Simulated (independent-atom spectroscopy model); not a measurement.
**LiAlSi₂H₂O₇: core-loss edges**

Material: LiAlSi₂H₂O₇, density 2.224 g/cm³ (from a DFT-relaxed cell). Calculated core-loss signals from Born partial cross sections, each subshell integrated from its own tabulated edge; fine structure, white lines and giant resonances are missing. Listed are K, p, d and f edges from 35 to 3200 eV; where a pair is split by more than 0.35 of the window only the lower edge is given, and overlap of windows is ignored.

Conditions: 80 keV beam, collection semi-angle 20 mrad, window 100 eV.

```csv
edge (eV),assignment,relative intensity,cross section (b)
55,Li K,40.1,117000
72,"Al L2,3",72.7,213000
99,"Si L2,3",100.0,146000
532,O K,5.3,2230
1559,Al K,0.047,137
1839,Si K,0.056,81.8
```

No peak is listed for H: its lines are not excited, lie outside the range or fall under the cut.
